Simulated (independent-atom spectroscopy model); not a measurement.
Calculated: specular X-ray reflectivity by Parratt recursion with Névot-Croce roughness and Henke factors; no beam divergence or background; θ is the grazing angle of incidence, not 2θ. Photon energy 17479.3 eV (λ = 0.7093 Å).

Problem. A film of WS₂ lies on Si (density 2.33 g/cm³, roughness 0.36 nm). What thickness, density and surface roughness give this curve?

```
θ (°)  log₁₀ R
 0.07    -0.03
 0.09    -0.04
 0.11    -0.05
 0.13    -0.08
 0.15    -0.13
 0.17    -0.34
 0.19    -1.26
 0.21    -1.18
 0.23    -1.18
 0.25    -1.74
 0.27    -2.44
 0.29    -1.87
 0.31    -1.83
 0.33    -2.19
 0.35    -3.03
 0.37    -2.66
 0.39    -2.34
 0.41    -2.43
 0.43    -2.89
 0.45    -3.60
 0.47    -3.00
 0.49    -2.77
 0.51    -2.89
 0.53    -3.38
 0.55    -3.97
 0.57    -3.36
 0.59    -3.14
 0.61    -3.26
 0.63    -3.74
 0.65    -4.30
 0.67    -3.71
 0.69    -3.48
 0.71    -3.57
 0.73    -4.01
 0.75    -4.60
 0.77    -4.04
 0.79    -3.79
 0.81    -3.85
 0.83    -4.24
 0.85    -4.85
 0.87    -4.37
 0.89    -4.08
 0.91    -4.11
 0.93    -4.44
 0.95    -5.06
 0.97    -4.70
 0.99    -4.36
 1.01    -4.35
 1.03    -4.64
 1.05    -5.22
 1.07    -5.02
 1.09    -4.64
 1.11    -4.59
 1.13    -4.82
 1.15    -5.35
 1.17    -5.32
 1.19    -4.92
 1.21    -4.83
 1.23    -5.01
 1.25    -5.47
```

Solution. The curve was made with thickness 19.5 nm, density 7.14 g/cm³ and roughness 0.28 nm. In a fit the fringe spacing fixes the thickness, the fringe contrast, and the critical angle where the film's is the higher one, the density, and the decay at high angle the roughness. Three successive clear minima on this grid, from 0.95° to 1.15°, give λ/(2Δsin θ) ≈ 20 nm without a refraction correction.
